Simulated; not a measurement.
Computed with an electronic-structure code (plane waves, PAW, 420 eV cutoff): PBEsol, scalar-relativistic, no spin polarisation, Γ-centred 10×10×4 mesh, 0.05 eV Gaussian smearing. The datasets are the program's generated set soft_2.

The calculation on XZr2, where X is one element, gave:

| Item | Value |
| --- | --- |
| Space group | P-3m1 (No. 164) |
| Conventional cell | a = 3.328 Å, b = 3.328 Å, c = 7.733 Å, α = 90.00°, β = 90.00°, γ = 120.00° |
| Volume | 24.72 Å³/atom |
| Band gap | zero (metallic) |
| Density of states at the Fermi level | 1.3 states/(eV·atom) |
| f electrons (orthogonalised atomic orbitals) | X 0.65 |
| Formation energy from the elements (0 K, uncorrected) | 0.12 eV/atom (unstable against the elements) |

Sites: X on 1a, Zr on 2d.

**Question.** Which element is X?
A. Ac
B. Pa
C. Th
D. Ra

**Answer.** C. X is Th, so the compound is ThZr2.

The chain of runs began from a structure of the Materials Project database, expanded in volume; all values here are this work's own. Such entries can be computed or ordered models and not known phases.

Spin–orbit coupling, which matters for such heavy elements, is left out.

Timing: the PBEsol single point behind this (3 atoms in its input) needed 7.8 s of wall time on 4 threads (processor not recorded). Launch command: `dft run input.yaml --threads 4 --pin off --max-ram 4096MiB --backend cpu --events-out ev --progress --plain --runs-dir out`. The program was a development build.
